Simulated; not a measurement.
FeCo (CsCl type)

```xyz
2
Lattice="2.8451 0.0000 0.0000 0.0000 2.8451 0.0000 0.0000 0.0000 2.8451" Properties=species:S:1:pos:R:3 pbc="T T T"
Fe     0.0000     0.0000     0.0000
Co     1.4225     1.4225     1.4225
```

Scan: atom 2 (Co, nearest neighbour Fe at 2.464 Å; its periodic images, 2.8 Å or more away, move with it) is displaced along Cartesian z, direction (0.000, 0.000, 1.000) in Cartesian axes, by s. The other atoms stay.

Level of theory: PBE (plane waves to 420 eV, PAW, scalar-relativistic). k mesh 13×13×13 (Γ-centred), Fermi-Dirac smearing 0.05 eV. Energies are smeared free energies. With partly filled bands, energies and forces of such displacements shift with the k mesh and the smearing. FeCo was relaxed with its symmetry unable to fall. Relaxed FeCo ends ferromagnetic. The magnetic order is the one the run started from; other orders were not tried. ΔE is measured from the undisplaced structure. The last digit holds for this mesh only.

```
s (Å)   ΔE (meV/cell)
------  -------------
-0.250          207.9
-0.200       withheld
-0.150           73.0
-0.100           31.9
-0.050            7.9
0.000             0.0
0.050             7.9
0.100            31.9
0.150            73.0
0.200        withheld
0.250           207.9
```

**Question.** Fit an even polynomial form (powers 2, 4) to the given rows and predict ΔE at s = 0.200.

**Answer.** Least squares on the 9 given rows: ΔE = (3189)·s² + (2205)·s⁴, in meV/cell with s in Å; root-mean-square residual 0.12 meV/cell. At 0.200 the fit gives 131.1 meV/cell; the calculation gives 131.4 meV/cell, so the interpolation is off by -0.3 (-0.2 %). The quadratic term alone would give 127.6 meV/cell.

(For displaced atoms, the force is minus the slope of the energy, and its curvature is a force constant, which sets phonon frequencies.)
